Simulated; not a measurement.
# CmRe₃ in the BiF3-type structure

The computed numbers are results of PBEsol, scalar-relativistic (collinear spin) in a plane-wave PAW code at 420 eV, Γ-centred 8×8×8 mesh, 0.05 eV Gaussian smearing; PAW files: the program's generated set soft_2.

```cif
data_structure
_symmetry_space_group_name_H-M 'P 1'
_symmetry_Int_Tables_number 1
_cell_length_a 4.6399
_cell_length_b 4.6399
_cell_length_c 4.6399
_cell_angle_alpha 60.000
_cell_angle_beta 60.000
_cell_angle_gamma 60.000
_cell_volume 70.63
loop_
_atom_site_label
_atom_site_type_symbol
_atom_site_fract_x
_atom_site_fract_y
_atom_site_fract_z
_atom_site_occupancy
Cm1 Cm 0.00000 0.00000 0.00000 1
Re1 Re 0.50000 0.50000 0.50000 1
Re2 Re 0.25000 0.25000 0.25000 1
Re3 Re 0.75000 0.75000 0.75000 1
```

The cell came from substitution into a structure type; no database entry of this phase was matched, which doesn't show that none exists.

Magnetic state: ferromagnetic, site spin moments Cm 6.31; Re 0.12, -0.11 μB.

At this volume the pressure is -15.4 GPa, so the search was stopped short, and this level's equilibrium lies at a smaller volume.

Path: Γ–X–U | K–Γ–L–W–X, with Γ = (0.000, 0.000, 0.000), X = (0.500, 0.000, 0.500), U = (0.625, 0.250, 0.625), K = (0.375, 0.375, 0.750), L = (0.500, 0.500, 0.500), W = (0.500, 0.250, 0.750) in reciprocal vectors of the calculation's cell.

**Question.** Is it a metal or an insulator, and if it has a gap, where are the band edges on this path?

**Answer.** A metal: bands cross the Fermi level.

Levels between -5 and 3 eV from the Fermi level at the path's named points:
```tsv
point	spin	below E_F (eV)	above E_F (eV)
Γ	up	-3.17 -3.17 -3.17 -2.56 -2.56 -2.56 -2.49 -2.15 -2.15 -2.15 -2.00 -2.00 -2.00 -1.12 -1.12 -1.12	0.76 0.76 1.41 1.41
Γ	down	-3.02 -3.02 -3.02 -2.24 -2.24 -2.24 -0.88 -0.88 -0.88	0.50 0.74 0.74 1.24 1.24 1.24 1.31 1.31 1.40 1.40 1.40
X	up	-4.45 -4.11 -3.99 -3.62 -3.62 -2.92 -2.92 -2.67 -2.46 -2.25 -2.23 -2.23 -1.07 -0.37 -0.37 -0.09 -0.09	0.34 0.66 1.29 1.30 1.95 1.98 1.98 2.69
X	down	-4.17 -3.82 -3.52 -3.52 -3.52 -2.26 -1.81 -1.81 -0.81	0.26 0.26 0.35 0.74 1.06 1.06 1.20 1.41 2.02 2.02 2.07 2.21 2.44 2.67 2.67
U and K	up	-4.41 -4.35 -4.06 -3.40 -3.17 -3.05 -2.85 -2.50 -2.47 -2.31 -2.20 -1.97 -1.42 -1.20 -1.10 -0.76 -0.18	0.26 0.41 0.47 1.52 1.55 2.71 2.92
U and K	down	-4.15 -4.08 -3.74 -3.08 -2.97 -2.60 -2.04 -1.70 -1.27 -0.72 -0.09	0.41 0.43 0.53 1.07 1.24 1.47 1.93 2.00 2.06 2.10 2.21
L	up	-4.13 -4.06 -4.06 -3.27 -3.27 -2.87 -2.87 -2.62 -2.52 -2.52 -2.34 -2.15 -2.15 -2.15 -1.64 -1.64 -1.56	0.78 0.78 1.77 1.77 2.59
L	down	-3.80 -3.73 -3.73 -3.14 -3.14 -2.61 -2.61 -2.38 -2.35 -2.35	0.26 0.26 0.68 0.81 0.81 1.42 1.56 1.94 1.94 2.59 2.59
W	up	-4.52 -3.46 -3.36 -3.36 -2.73 -2.73 -2.61 -2.48 -2.10 -1.96 -1.76 -1.76 -1.49 -1.05 -1.05 -0.99	0.31 0.67 0.67 1.56 2.43 2.53 2.53
W	down	-4.29 -3.21 -2.92 -2.92 -2.04 -2.04 -1.74 -1.73 -1.47	0.41 0.49 0.57 0.57 0.67 1.31 1.31 1.70 1.97 1.97 2.57 2.81 2.81
```

Without a U the 5f levels of Cm lie too near the Fermi level, so their share of the states there, and what hangs on it, is overstated. Scalar-relativistic only: spin–orbit splittings of the heavy atoms' levels are missing. The run wasn't fully tested for a lower electronic state. Site moments are of spin, integrated over atomic spheres. No antiparallel order was tried.

The run behind this (4 atoms in its input, 2 SCF iterations) took 28 s (wall time) on 4 threads (processor not recorded). Launch command: `dft run input.yaml --threads 4 --pin off --max-ram 4096MiB --backend cpu --events-out ev --progress --plain --runs-dir out`. The program was a development build.
